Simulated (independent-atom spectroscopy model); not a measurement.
Monte Carlo simulation with 6000 electron tracks, free-atom Dirac elastic cross sections and the Joy-Luo stopping power; no straggling, secondaries or channelling. Densities come from database cells, mostly DFT-relaxed, and some compounds are hypothetical. Beam energy 20 keV, normal incidence.

Task: Which material comes closest to a target of 2900 for depth holding 99 % of tracks (nm)?
A. CmPd₃ (13.183 g/cm³)
B. HfSiCuAs (8.964 g/cm³)
C. Na₃ScBr₆ (3.305 g/cm³)
D. NdTiCdSbO₇ (6.325 g/cm³)

Result: C. The values are CmPd₃ 720; HfSiCuAs 1000; NdTiCdSbO₇ 1500; Na₃ScBr₆ 2800.

Cost: 4 timed runs behind this (inputs of 4 to 22 atoms) needed 1 to 1.9 s of wall time each, on one thread of Intel Xeon at 2.6 GHz (Ice Lake). The hosts were shared, so the times are rough.
